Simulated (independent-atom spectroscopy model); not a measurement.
Photoelectron survey of ErFeO₃

Material: ErFeO₃, density 8.112 g/cm³ (from a DFT-relaxed cell). Peak areas are calculated for a homogeneous solid (computed cross sections, dipole angular factors, TPP-2M paths, tabulated binding energies of the elements, no chemical shifts). The TPP-2M gap parameter is set to 0, which shortens the paths if the solid is an insulator. Listed are full shells bound by more than 14 eV, with kinetic energy above 150 eV and area above 1 % of the strongest (a doublet is listed only if both partners pass the cuts on binding and kinetic energy, and then whole if its stronger partner passes 1 %); Auger lines and the 2s levels of N, O and F are left out, and shallow levels are bands in real solids.

Conditions: photon energy 1486.7 eV, 60° between source and analyser.

Peaks as binding energy (eV) (assignment, relative intensity): 24.7 (Er 5p3/2, 5.0), 31.4 (Er 5p1/2, 2.4), 50.6 (Er 5s, 2.6), 52.7 (Fe 3p, 14.2), 91.3 (Fe 3s, 6.4), 167.6 (Er 4d, 100.0), 320.2 (Er 4p3/2, 32.8), 366.2 (Er 4p1/2, 14.2), 449.8 (Er 4s, 11.6), 532.0 (O 1s, 56.9), 706.8 (Fe 2p3/2, 57.1), 719.9 (Fe 2p1/2, 29.2), 844.6 (Fe 2s, 22.4).
